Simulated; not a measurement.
MoP:
```
CELL_PARAMETERS angstrom
      3.23468     0.00000     0.00000
     -1.61734     2.80132     0.00000
      0.00000     0.00000     3.18230
ATOMIC_POSITIONS crystal
  Mo 0.00000 0.00000 0.00000
  P  0.66667 0.33333 0.50000
```

Relaxed with r²SCAN. Special points in fractions of this cell's reciprocal vectors: Γ (0.000, 0.000, 0.000); M (0.500, 0.000, 0.000); K (0.333, 0.333, 0.000); A (0.000, 0.000, 0.500); L (0.500, 0.000, 0.500); H (0.333, 0.333, 0.500).

List the band energies nearest the Fermi level at these points for r²SCAN (plane waves, PAW).

In eV from the Fermi level; about four levels below and three above (degenerate sets whole), none deeper than 8.9 eV; points with the same levels are listed once.

```
k                    below                above
-  -----------------------  -------------------
Γ  -4.21 -3.49 -3.49 -0.70  0.28 0.28 4.36 4.36
M  -4.10 -3.77 -1.42 -0.43       1.83 2.53 4.93
K  -5.42 -3.93 -1.53 -0.09       0.77 0.98 7.15
A  -2.92 -2.92 -1.71 -1.71       1.62 3.09 3.09
L  -6.43 -5.48 -4.69 -1.08       1.51 2.11 3.82
H  -7.15 -6.00 -3.41 -1.33       1.77 3.51 4.42
```

Space group P-6m2. The cell was relaxed with r²SCAN under the symmetry of its start; of distortions, only those at the zone centre were tested. The run is not spin-polarised. Scalar-relativistic: spin–orbit coupling is off unless named, which matters more the heavier the elements.

Potentials: the later of the program's two PAW sets.
